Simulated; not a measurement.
The end point of a relaxation of Ge. Space group I4₁/amd (No. 141), AFLOW prototype A_tI4_141_a (A5, as in Sn). These are PBEsol (plane waves to 420 eV, PAW, scalar-relativistic) values and carry that method's errors.

```cif
data_Ge2
_chemical_formula_sum 'Ge2'
_space_group_name_H-M_alt 'P 1'
_space_group_IT_number 1
_cell_length_a 3.88100
_cell_length_b 3.88100
_cell_length_c 3.88100
_cell_angle_alpha 97.484
_cell_angle_beta 97.484
_cell_angle_gamma 137.690
loop_
_space_group_symop_operation_xyz
  'x, y, z'
loop_
_atom_site_label
_atom_site_type_symbol
_atom_site_fract_x
_atom_site_fract_y
_atom_site_fract_z
_atom_site_occupancy
Ge1 Ge 0.75000 0.25000 0.50000 1
Ge2 Ge 0.00000 0.00000 0.00000 1
```

| Property | Result |
|---|---|
| Volume per atom | 18.35 Å³ |
| Band gap | zero (metallic) |
| Density of states at the Fermi level | about 0.40 states/eV/atom (0.05 eV Fermi–Dirac broadening, 19×19×19 k-mesh) |
| Shortest distances | Ge–Ge 2.65 Å |
| k-mesh | 19×19×19 |

Band energies at high-symmetry points (eV from the Fermi level; labels of this space group; no spin-orbit coupling), from −5 eV up to 3.3 eV:

```csv
point,energies
Γ,-3.92 -2.31 -2.31 3.26
X,0.67 0.67 2.02 2.02
M,–
Z,-3.83 -3.69 -3.69
Z0,-3.83 -3.69 -3.69
P,-4.38 -4.38
N,-2.60 -1.99 -1.39 2.44
```

No spin polarisation in the result.

The run could not lose the symmetry of its start.

It was reached from a disturbed copy of a P6/mmm (No. 191) cell (AFLOW prototype A_hP1_191_a (A_f, as in Sn)), against which it lies -0.02 eV/atom.

The relaxed structure has the type that Ge is known to take under pressure; here it was relaxed at zero pressure, from a generated start.
